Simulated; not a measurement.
Ge2H:
```xyz
6
Lattice="3.9975 0.0000 0.0000 -1.9987 3.4619 0.0000 0.0000 0.0000 40.0000" Properties=species:S:1:pos:R:3 pbc="T T F"
Ge     1.9987     1.1540    18.0014
Ge     0.0000     0.0000    18.7830
Ge     0.0000     0.0000    21.2170
Ge     0.0000     2.3080    21.9986
H      1.9987     1.1540    16.4622
H      0.0000     2.3080    23.5378
```
Free-standing layer in the xy plane with vacuum along z and no interaction between images.

Relaxed with r²SCAN+D4. r²SCAN+D4 in a plane-wave PAW code gives a gap of 1.06 eV.

**Question.** What gap does HSE06 give on the same cell (PAW)?

**Answer.** 1.45 eV, 0.38 eV more. The hybrid was solved on a coarser mesh and at special points; its gap is the smallest among all of these.

| k | v1 r²SCAN+D4 | c1 r²SCAN+D4 | v1 HSE06 | c1 HSE06 |
|---|---|---|---|---|
| Γ | 0.00 | 1.06 | 0.00 | 1.45 |
| M | -1.56 | 1.70 | … | … |
| K | -2.36 | 3.48 | … | … |

**Question.** Top valence (v1) and lowest conduction level (c1) in eV from each method's valence maximum (which need not be a listed point): supply the withheld HSE06 values.

**Answer.** 
- K, v1 HSE06: -2.45
- K, c1 HSE06: 3.89
- M, v1 HSE06: -1.62
- M, c1 HSE06: 2.03

Cost on shared cores: the r²SCAN+D4 run (SCF on a 12×12×1 mesh, then bands and DOS) very roughly 5 core-minutes, the HSE06 run (SCF on 6×6×1, then a few points) roughly 15 core-minutes; the tasks are unlike.

Space group P-3m1 (diamond (111) sheet of 2 bilayers). The layer was typed in or built on a layer type; whether it exists free-standing was not checked. The r²SCAN+D4 relaxation kept the symmetry of its start; whether a distortion lowers the energy is not shown. Spin–orbit coupling is left out wherever it is not named.

Potentials: the later of the program's two PAW sets.
